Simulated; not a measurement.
**IrOsRu under strains and displacements**

Computed with DFT PBE, scalar-relativistic, plane waves, PAW.

Plane waves to 420 eV, a k mesh through Γ of 18×18×6 on the computed 3-atom cell and Gaussian smearing (0.10 eV); no spin polarisation.

Reference cell:

```
CELL_PARAMETERS angstrom
2.72726 0.00000 0.00000
-1.36363 2.36187 0.00000
0.00000 0.00000 6.67351
ATOMIC_POSITIONS crystal
Ru 0.33333 0.66667 0.66111
Os 0.66667 0.33333 0.33812
Ir 0.00000 0.00000 0.00077
```

Each variant moves atoms of this cell by the vectors given, if any (Å), and then applies a symmetric strain (tensor components, Cartesian axes). The reference cell isn't relaxed at this level. Energies are per atom at zero smearing, counted from the lowest variant. Pressure is positive in compression.

1. strain (xx yy zz yz xz xy, %) -2.07 -2.07 -0.57 0.00 0.00 0.00; moves: Ru1 (0.000, 0.000, 0.074); Os2 (0.000, 0.000, 0.135); Ir3 (0.000, 0.000, -0.209)
2. no strain; moves: Os2 (0.045, 0.000, 0.000)
3. strain (xx yy zz yz xz xy, %) 2.76 2.76 5.76 0.00 0.00 0.00; moves: Ru1 (0.000, 0.000, -0.066); Os2 (0.000, 0.000, 0.079); Ir3 (0.000, 0.000, -0.013)

```
variant  ΔE (meV/atom) P (GPa) largest force (eV/Å) space group
      1          269.2    26.83                  5.01         P3m1
      2            0.0    -2.72                  0.22           P1
      3          206.8   -28.19                  0.74         P3m1
```

Spin–orbit coupling is left out, which can shift energies with elements as heavy as these.

Time and hardware: 3 timed runs behind this (PBE single point; inputs of 3 atoms) took 21 s to 1.8 min of wall time each, on one thread (processor not recorded). Launch command: `dft run input.yaml --threads 1 --pin off --max-ram 1331MiB --backend cpu --events-out ev --progress --plain --runs-dir out`. The program was a development build.
